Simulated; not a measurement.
The relaxed structure here is a generated cell of Fe3Ge: the first start was made by a random draw of sites in a space group, and the end was not matched to a known phase here, so it may be hypothetical.

One stationary structure of Fe₃Ge. Space group Im-3m (No. 229), AFLOW prototype A3B_cI8_229_b_a (as in H3S). These are r2SCAN (plane waves to 500 eV, PAW, scalar-relativistic) values and carry that method's errors.

Space group Im-3m (No. 229); a = 4.879 Å, b = 4.879 Å, c = 4.879 Å, α = 90.00°, β = 90.00°, γ = 90.00°

| atom | site | symmetry | x | y | z |
|---|---|---|---|---|---|
| Fe | 6b | 4/mm.m | 0.0000 | 0.0000 | 0.5000 |
| Ge | 2a | m-3m | 0.0000 | 0.0000 | 0.0000 |
(The calculation used a cell of 4 atoms; values per cell refer to that cell.)

```json
{
  "volume_per_atom": "14.52 Å³",
  "band_gap": "zero (metallic)",
  "Density of states at the Fermi level": "about 0.76 states/eV/atom (0.05 eV Fermi–Dirac broadening, 14×14×14 k-mesh)",
  "magnetic_moment": "net 2.05 μB/atom, ferromagnetic",
  "shortest_distances": "Fe–Ge 2.44 Å; Fe–Fe 2.44 Å",
  "k-mesh": "14×14×14"
}
```

Spin state reached: ferromagnetic (net 2.05 μB/atom), from parallel starting moments; other spin orders were not run from this start. r2SCAN tends to overstate moments in metals.

The run could not lose the symmetry of its start, so the end can be a saddle point.

All atoms sit on sites fixed by symmetry, so only the cell could relax.
